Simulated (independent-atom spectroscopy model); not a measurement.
Simulated ion backscattering from a thin film (Rutherford cross sections with L'Ecuyer screening, mean atomic weights, no energy loss or resonances); ideal resolution, and atoms about as light as the ion give no peak. Conditions: 2 MeV ⁴He ions, scattering angle 120°.

Task: Which composition gives this spectrum?

```
energy (keV)  relative intensity
        1629                22.6
        1797                33.2
        1837               100.0
```

In this model the signal per atom, relative to the largest, is 0.226 for the peak at 1629, 0.663 for the peak at 1797, 1.00 for the peak at 1837.

A. Pr₂Cd₂Ni
B. PrCdNi₄
C. Pr₂CdNi₂
D. Pr₄CdNi

Result: C. Assignments: 1629 Ni, 1797 Cd, 1837 Pr. Intensity over signal per atom gives Ni 22.6/0.226 ≈ 100, Cd 33.2/0.663 ≈ 50, Pr 100.0/1.00 ≈ 100, in the ratio 2 : 1 : 2.
